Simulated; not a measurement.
## Computed scan of one atom of the cell: MoS2 (3R-MoS2 type, space group R3m)

Starting cell, MoS2 (3R-MoS2 type, space group R3m):

```xyz
3
Lattice="1.5766 0.9103 5.9979 -1.5766 0.9103 5.9979 0.0000 -1.8205 5.9979" Properties=species:S:1:pos:R:3 pbc="T T T"
Mo     0.0000     0.0000     0.0003
S      0.0000     0.0000    13.5588
S      0.0000     0.0000    10.4319
```

Scan: atom 1 (Mo, nearest neighbour S at 2.399 Å; its periodic images, 3.15 Å or more away, move with it) is displaced along Cartesian z, direction (0.000, 0.000, 1.000) in Cartesian axes, by s. The other atoms stay.

Computed with PBE-D3(BJ) (plane waves to 420 eV, PAW, scalar-relativistic). k mesh 10×10×10 (Γ-centred), Fermi-Dirac smearing 0.05 eV. Energies are smeared free energies. Stress and pressure are positive under compression. As the smearing reaches across the gap at some points, energies and forces of such displacements shift with the k mesh and the smearing. F∥ is the force on the atom along that direction. MoS2 is run without spin polarisation. MoS2 was relaxed with its symmetry unable to fall. The PAW data are the program's earlier set. This is one of several known forms of MoS2; the measured ambient cells at hand have space group No. 194. ΔE is measured from the undisplaced structure.

| s (Å) | ΔE (meV/cell) | P (GPa) | F∥ (eV/Å) |
|---|---|---|---|
| -0.720 | 5612 | 37.5 | 12.483 |
| -0.576 | 3915 | 25.2 | 10.975 |
| -0.432 | 2448 | 15.1 | 9.487 |
| -0.288 | 1203 | 7.3 | 7.720 |
| -0.144 | 312 | 1.9 | 4.300 |
| 0.000 | 0 | 0.0 | 0.000 |
| 0.144 | 312 | 1.9 | -4.299 |
| 0.288 | 1201 | 7.3 | -7.661 |
| 0.432 | 2433 | 14.9 | -9.382 |
| 0.576 | 3891 | 25.0 | -10.909 |
| 0.720 | 5567 | 37.0 | -12.341 |

Read from the data:

```
Quantity                                                                                                                                              Result
--------------------------------------------------------  --------------------------------------------------------------------------------------------------
Energy at s = 0.720 Å                                                                                                                          5567 meV/cell
Force along the line at s = -0.720 Å                                                                                                               12.5 eV/Å
Shape of the curve                                                                            a single well with its minimum at or next to zero displacement
Force constant k = d²E/ds² at s = 0 (finite differences)                                                                                          30.9 eV/Å²
Harmonic estimate at the end of the scan                  ½ks² = 8011 meV/cell against the computed 5567 meV/cell, so the well is softer than harmonic there
```

The 11 points together took very roughly 80 core-seconds.

(For displaced atoms, the force is minus the slope of the energy, and its curvature is a force constant, which sets phonon frequencies.)
